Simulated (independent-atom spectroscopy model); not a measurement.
**X-ray reflectivity of LiNbO₃ / MgO**

Simulated: specular X-ray reflectivity by Parratt recursion with Névot-Croce roughness and Henke factors; no beam divergence or background; θ is the grazing angle of incidence, not 2θ. Photon energy 6930.3 eV; layers from the top.

```
 layer  density (g/cm³)  thickness (nm)  roughness of its top (nm)
LiNbO₃             4.52            6.55                       0.97
   MgO             3.58       substrate                       0.56
```

| θ (°) | log₁₀ R |
| --- | --- |
| 0.1 | -0.01 |
| 0.15 | -0.02 |
| 0.2 | -0.03 |
| 0.25 | -0.05 |
| 0.3 | -0.08 |
| 0.35 | -0.66 |
| 0.4 | -1.03 |
| 0.45 | -1.31 |
| 0.5 | -1.57 |
| 0.55 | -1.81 |
| 0.6 | -2.06 |
| 0.65 | -2.31 |
| 0.7 | -2.56 |
| 0.75 | -2.82 |
| 0.8 | -3.07 |
| 0.85 | -3.29 |
| 0.9 | -3.47 |
| 0.95 | -3.59 |
| 1 | -3.66 |
| 1.05 | -3.73 |
| 1.1 | -3.80 |
| 1.15 | -3.88 |
| 1.2 | -3.98 |
| 1.25 | -4.11 |
| 1.3 | -4.26 |
| 1.35 | -4.44 |
| 1.4 | -4.65 |
| 1.45 | -4.90 |
| 1.5 | -5.20 |
| 1.55 | -5.54 |
| 1.6 | -5.90 |
| 1.65 | -6.13 |
| 1.7 | -6.11 |
| 1.75 | -6.00 |
| 1.8 | -5.93 |
| 1.85 | -5.91 |
| 1.9 | -5.93 |
| 1.95 | -6.00 |
| 2 | -6.10 |
| 2.05 | -6.23 |
| 2.1 | -6.41 |
| 2.15 | -6.62 |
| 2.2 | -6.87 |
| 2.25 | -7.17 |
| 2.3 | -7.52 |
| 2.35 | -7.85 |
| 2.4 | -7.98 |
| 2.45 | -7.90 |
| 2.5 | -7.79 |
| 2.55 | -7.73 |

The reflectivity stays below one half from 0.35° on. Away from its ends the grid shows 2 minima deeper than 0.02 in log₁₀ R, and log₁₀ R is -7.7 at 2.55°.
